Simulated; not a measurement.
## K$_{3}$Na$_{3}$Pd$_{2}$: course of a relaxation

Level of theory: DFT PBEsol, scalar-relativistic, plane waves, PAW. Settings: 420 eV cutoff, 8×8×6 k-mesh, Gaussian smearing of 0.10 eV, no spin polarisation.

What was changed: 3 of 6 Na sites taken by K, cell and atoms relaxed.

Command:

```bash
dft run input.yaml --threads 1 --pin off --max-ram 2560MiB --backend cpu --events-out ev --progress --plain --runs-dir out
```

Input:

```yaml
crystal:
  lattice:
    - [3.8508040934, 3.8508040934, 0.0]
    - [-3.8508040934, 3.8508040934, 0.0]
    - [0.0, 0.0, 7.7016081868]
  atoms:
    - { symbol: Na, position: [0.5, 0.0, 0.25] }
    - { symbol: K, position: [0.0, 0.5, 0.75] }
    - { symbol: K, position: [0.5, 0.0, 0.75] }
    - { symbol: Na, position: [0.0, 0.5, 0.25] }
    - { symbol: Na, position: [1.0, 0.0, 0.5] }
    - { symbol: K, position: [0.5, 0.5, 0.0] }
    - { symbol: Pd, position: [0.5, 0.5, 0.5] }
    - { symbol: Pd, position: [0.0, 0.0, 0.0] }
basis:
  ecutwfc: 420
kpoints:
  mp_grid: { grid: [8, 8, 6] }
hamiltonian:
  xc: pbesol
scf:
  occupations: { method: gaussian, width: 0.1 }
output:
  forces: true
  stress: true
  eigenvalues: true
  write_density: true
  write_potential: true
  elf: true
  volumetric_format: npy
relax:
  adjacent_minimum: "off"
  f_tol: 0.015
  max_steps: 60
  cell: { stress_tol: 0.15 }
```

F is the free energy. 

Steps:

| step | F − F(1) (eV) | largest force component (eV/Å) | V (Å³/atom) | P (GPa) |
| --- | --- | --- | --- | --- |
| 1 | 0.0000 | 0.362 | 28.551 | 0.14 |
| 2 | -0.1337 | 0.332 | 28.657 | 0.01 |
| 3 | -0.2735 | 0.232 | 28.544 | 0.12 |
| 4 | -0.3294 | 0.012 | 28.751 | 0.25 |
| 5 | -0.3342 | 0.060 | 30.021 | -0.29 |
| 6 | -0.3418 | 0.034 | 29.326 | -0.03 |
| 7 | -0.3429 | 0.006 | 29.246 | 0.02 |
| 8 | -0.3432 | 0.006 | 29.246 | 0.02 |

Relaxed structure:

```yaml
crystal:
  lattice:
    - [3.80217, 3.80217, 0.00000]
    - [-3.80217, 3.80217, 0.00000]
    - [0.00000, 0.00000, 8.09216]
  atoms:
    - { symbol: Na, position: [0.50000, 0.00000, 0.26787] }
    - { symbol: K, position: [0.00000, 0.50000, 0.73383] }
    - { symbol: K, position: [0.50000, 0.00000, 0.73383] }
    - { symbol: Na, position: [0.00000, 0.50000, 0.26787] }
    - { symbol: Na, position: [0.00000, 0.00000, 0.43435] }
    - { symbol: K, position: [0.50000, 0.50000, 0.04500] }
    - { symbol: Pd, position: [0.50000, 0.50000, 0.46338] }
    - { symbol: Pd, position: [0.00000, 0.00000, 0.05387] }
```

It takes space group P4mm (No. 99, tetragonal). Conventional cell: a = 5.377 Å, b = 5.377 Å, c = 8.092 Å, α = 90.00°, β = 90.00°, γ = 90.00°. Na (site symmetry 2mm) has 2 Na at 3.01 Å and 4 Pd at 3.12 to 3.20 Å and 2 K at 3.24 Å as nearest neighbours. K (site symmetry 2mm) has 4 Pd at 3.47 to 3.73 Å and 3 Na at 3.62 to 3.77 Å and 6 K at 3.68 to 3.80 Å as nearest neighbours. Around Na (site symmetry 4mm) lie 4 Na at 3.01 Å and 1 Pd at 3.08 Å. K (site symmetry 4mm) is surrounded by 4 Na at 3.24 Å and 1 Pd at 3.39 Å and 4 K at 3.68 Å. Around Pd (site symmetry 4mm) lie 4 Na at 3.12 Å and 5 K at 3.39 to 3.47 Å. Around Pd (site symmetry 4mm) lie 5 Na at 3.08 to 3.20 Å.

The run converged. The run took 12 min on 1 thread of Arm Neoverse V1, with other jobs on the host, peak memory 0.77 GiB.